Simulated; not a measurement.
An input:

Input:
```yaml
crystal:
  lattice:
    - [-2.9159, 2.9159, 1.59095]
    - [2.9159, -2.9159, 1.59095]
    - [2.9159, 2.9159, -1.59095]
  atoms:
    - { symbol: Sn, position: [0.75, 0.25, 0.5] }
    - { symbol: Sn, position: [0.0, 0.0, 0.0] }
kpoints:
  mp_grid: { grid: [12, 12, 12] }
hamiltonian:
  xc: r2scan
  pseudopotentials: { kind: paw }
scf:
  occupations: { method: gaussian, width: 0.1 }
relax:
  f_tol: 0.02
  max_steps: 150
  cell: {}
output: { eigenvalues: true }
```

### Question
How many symmetry operations and irreducible k-points will the run report?

### Answer
16 operations, 163 of 1728 k-points.

### Question
With a cutoff of 500 eV, how many plane waves at Γ?

### Answer
1365.

It took roughly 70 core-seconds on shared server cores.

Space group I4_1/amd (β-Sn type). The cell was relaxed with r²SCAN under the symmetry of its start. Scalar-relativistic: spin–orbit coupling is off unless named, which matters more the heavier the elements.

Potentials: the later of the program's two PAW sets.

The program is a plane-wave DFT code.
